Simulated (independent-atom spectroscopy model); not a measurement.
k-ratios are calculated against notional pure-element standards by Monte Carlo with 8000 tracks; absorption is included, secondary fluorescence is not, and H to Be give no line.

Question: At 20 keV and take-off angle 40° a compound of density 16.148 g/cm³ gives the k-ratios Zr Lα 0.103, Au Mα 0.890. It holds only these elements. What is its simplest formula?

Answer: The composition follows by iterating the matrix correction: ZrAu₄, with mass fractions Zr 10.4 %, Au 89.6 %. The matrix corrections, mass fraction over k-ratio, are Zr 1.01, Au 1.01; the escaping fractions of the generated X-rays are Zr 0.65, Au 0.67.

Run: 0.77 s of CPU time on 1 thread of Intel(R) Xeon(R) Processor @ 2.60GHz (shared host), peak memory 0.87 GiB. The time includes the standards where they had not yet been cached.
